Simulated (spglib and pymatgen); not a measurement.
```
CELL_PARAMETERS angstrom
      0.00000     3.24916     3.24916
      3.24916     0.00000     3.24916
      3.24916     3.24916     0.00000
ATOMIC_POSITIONS crystal
  Na 0.25000 0.25000 0.25000
  Na 0.75000 0.75000 0.75000
  S  0.00000 0.00000 0.00000
```

### Question
Convert this structure to an XYZ file.

### Answer

```xyz
3
Lattice="0.0000 3.2492 3.2492 3.2492 0.0000 3.2492 3.2492 3.2492 0.0000" Properties=species:S:1:pos:R:3 pbc="T T T"
Na     1.6246     1.6246     1.6246
Na     4.8737     4.8737     4.8737
S      0.0000     0.0000     0.0000
```

The structure is the DFT-relaxed one (GGA, GGA+U or r2SCAN) of Materials Project entry mp-648. Worked out with spglib and pymatgen to 0.01 Å.
